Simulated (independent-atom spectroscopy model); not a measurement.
**Electron backscattering and penetration of Nd₄Si₇**

Material: Nd₄Si₇, density 5.337 g/cm³ (from a DFT-relaxed cell). Monte Carlo simulation with 6000 electron tracks, free-atom Dirac elastic cross sections and the Joy-Luo stopping power; no straggling, secondaries or channelling.

Beam tilt 45° from the normal.

```
beam (keV)  backscatter coefficient  mean exit energy / beam energy  depth holding 99 % of tracks (nm)  median deposition depth (nm)  radius holding 90 % of exits (nm)
         7                     0.45                            0.75                                310                            83                                180
        25                     0.47                            0.77                               2400                           670                               1400
        50                     0.49                            0.78                               7400                          2000                               4200
```

Run: 2.8 s of CPU time on 1 thread of Intel(R) Xeon(R) Processor @ 2.60GHz (shared host), peak memory 0.87 GiB.
